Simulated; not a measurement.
An input:

Input:
```yaml
crystal:
  lattice:
    - [0.0, 2.9770787897, 2.9770787897]
    - [2.9770787897, 0.0, 2.9770787897]
    - [2.9770787897, 2.9770787897, 0.0]
  atoms:
    - { symbol: Ba, position: [0.0, 0.0, 0.0] }
    - { symbol: N, position: [0.25, 0.25, 0.25] }
kpoints:
  mp_grid: { grid: [12, 12, 12] }
basis: { xc_grid: 2 }
hamiltonian:
  xc: pbesol
  pseudopotentials: { paw: { folder: ./paw }, kind: paw }
scf:
  occupations: { method: gaussian, width: 0.05 }
relax:
  f_tol: 0.002
  max_steps: 60
  cell: { stress_tol: 0.008 }
output: { eigenvalues: true }
```

### Question
How many symmetry operations and irreducible k-points will the run report?

### Answer
24 operations, 72 of 1728 k-points.

### Question
With a cutoff of 420 eV, how many plane waves at Γ?

### Answer
965.

It took about 50 core-seconds (a rough figure) on shared server cores.

Space group F-43m (zinc blende). The start of the workflow was typed in or built on a structure type; neither database checked (COD, Materials Project) lists it. Whether it is the stable phase at ambient conditions was not checked. Symmetry was held in the PBEsol relaxation; whether a distortion lowers the energy is not shown. Its formation energy is positive at this level, so the cell may be metastable or incomplete. Spin–orbit coupling is left out wherever it is not named.

Potentials: the earlier of the program's two PAW sets. The files were generated under PBE; for other functionals the program regenerates the frozen cores, and for LDA and PBEsol the local potential too.

The program is a plane-wave DFT code.
